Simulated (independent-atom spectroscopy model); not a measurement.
Model calculation of the specular X-ray reflectivity by Parratt recursion with Névot-Croce roughness and Henke factors; no beam divergence or background; θ is the grazing angle of incidence, not 2θ. Photon energy 8047.8 eV (λ = 1.5406 Å).

Q: A film of Nb₂O₅ lies on Si (density 2.33 g/cm³, roughness 0.95 nm). What thickness, density and surface roughness give this curve?

```
θ (°)  log₁₀ R
 0.08    -0.01
 0.11    -0.01
 0.14    -0.02
 0.17    -0.03
  0.2    -0.03
 0.23    -0.05
 0.26    -0.07
 0.29    -0.16
 0.32    -0.97
 0.35    -0.82
 0.38    -1.63
 0.41    -1.31
 0.44    -1.52
 0.47    -2.15
  0.5    -1.79
 0.53    -1.88
 0.56    -2.45
 0.59    -2.30
 0.62    -2.16
 0.65    -2.50
 0.68    -2.82
 0.71    -2.53
 0.74    -2.56
 0.77    -2.95
  0.8    -3.00
 0.83    -2.79
 0.86    -2.92
 0.89    -3.26
 0.92    -3.18
 0.95    -3.05
 0.98    -3.22
 1.01    -3.47
 1.04    -3.36
 1.07    -3.30
  1.1    -3.47
 1.13    -3.65
 1.16    -3.55
 1.19    -3.52
 1.22    -3.68
 1.25    -3.80
 1.28    -3.72
 1.31    -3.72
 1.34    -3.86
 1.37    -3.94
  1.4    -3.89
 1.43    -3.90
 1.46    -4.01
 1.49    -4.08
 1.52    -4.04
 1.55    -4.06
```

A: The curve was made with thickness 36.5 nm, density 4.52 g/cm³ and roughness 0.13 nm. In a fit the fringe spacing fixes the thickness, the fringe contrast, and the critical angle where the film's is the higher one, the density, and the decay at high angle the roughness. Three successive clear minima on this grid, from 1.25° to 1.49°, give λ/(2Δsin θ) ≈ 37 nm without a refraction correction.
